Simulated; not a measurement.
hypothetical WSi2 (space group Fddd)

```xyz
6
Lattice="0.0000 3.9741 4.4866 2.2955 0.0000 4.4866 2.2955 3.9741 0.0000" Properties=species:S:1:pos:R:3 pbc="T T T"
Si     2.2955     5.2737     4.4866
Si     2.2955     2.6744     4.4866
Si     3.4433     4.6614     6.7299
Si     3.4433     7.2608     6.7299
W      0.0000     0.0000     0.0000
W      1.1478     1.9870     2.2433
```

The slice is a (001) plane (indices of the conventional cell) through the point (0.913, 0.587, 0.913) (fractional), spanned by u = [1 -1 0] and v = [-1 1 2] in vectors of this cell: u (4.59 Å) and v (7.95 Å, at 90° to u). It covers one period; positions are fractions (u, v).

These are PBE (plane waves to 420 eV, PAW, scalar-relativistic) values and carry that method's errors. k mesh 13×13×13. Inside the PAW spheres the values are not all-electron values, and peaks at nuclei hang on which shells count as valence. Spin-orbit coupling is left out, though W is heavy. WSi2 is run without spin polarisation. WSi2 was placed on the given prototype; in this space group it isn't among the measured cells at hand, so it is a hypothetical phase, unless it forms under other conditions; the measured ambient cells at hand have space group No. 139. WSi2 was relaxed with its symmetry unable to fall.

Task: The ELF has two equal maxima, related by symmetry, in the middle third of the shortest Si–Si line in this plane. Where, and how high?

Result: 0.65, 1.0 Å from either Si.

Task: What is the valence density on the shortest Si–Si line in this plane (2.60 Å), at its midpoint?

Result: 0.34 e/Å³.

Task: What is the ELF at the midpoint of the shortest Si–Si line in this plane (2.60 Å)?

Result: 0.6.

Task: Sketch the electron localisation function (ELF) on this plane as a map.

Result: 
```
|xxxx..++**==++**%%@@@@%%####%%##::xx|
|xx::==**++==++##@@@@@@@@%%######++--|
|%%%%##**====**++======**%%####%%%%@@|
|@@@@##++==++++::xxxxxx::**%%####%%@@|
|++++====++****..xxxxxxxx**@@##**++++|
|      ::==##%%--xxxxxx::%%@@##--..  |
|::..    --##@@**..xxxx**@@@@==    ..|
|%%%%++....++%%%%++--++%%@@**..  ==##|
|xxxx@@++  --**##**++**####--  ::%%xx|
|xxxx@@##  ..--++++==++++==..  ++@@xx|
|xxxxxx##    --++==========..  **@@xx|
|xxxx@@==  ::**##**++****++--  ==@@xx|
|@@%%**..  ++%%%%**==++%%%%++....**%%|
|==--    --%%@@##::xx..**@@##--    --|
|      ::**@@@@==xxxxxx--%%%%++::    |
|======++##@@%%::xxxxxx  **##++----==|
|@@@@%%####%%##::xxxxxx..++**==++**%%|
|@@@@@@%%######++--xx::==**++==++##@@|
|====**%%####%%%%@@%%%%##**====**++==|
|xxxx::**%%####%%@@@@@@##++==++++::xx|
|xxxxxx**@@##**++++++++====++****..xx|
|xxxx::%%@@##--..        ::==##%%--xx|
|xxxx**@@@@==    ..::..    --##@@**..|
|--++%%@@**..  ==##%%%%++....++%%%%++|
|++**####--  ::%%xxxxxx@@++  --**##**|
|==++++==..  ++@@xxxxxx@@##  ..--++++|
|========..  **@@xxxxxxxx##    --++==|
|++****++--  ==@@xxxxxx@@==  ::**##**|
|==++%%%%++....**%%@@%%**..  ++%%%%**|
|xx..**@@##--    --==--    --%%@@##::|
|xxxx--%%%%++::          ::**@@@@==xx|
|xxxx  **##++----========++##@@%%::xx|
```
Scale: ten equal steps from 0.24 (start of ' ') to 0.76 (end of '@'), in the order ' .:-=+*#%@'. Values: electron localisation function (ELF). The map has 18 points along u (two characters each, u = 0 at the left) and 32 along v (v = 0 in the bottom row). Points within 0.5 Å of a nucleus are blanked (x), as the pseudised field means little there.
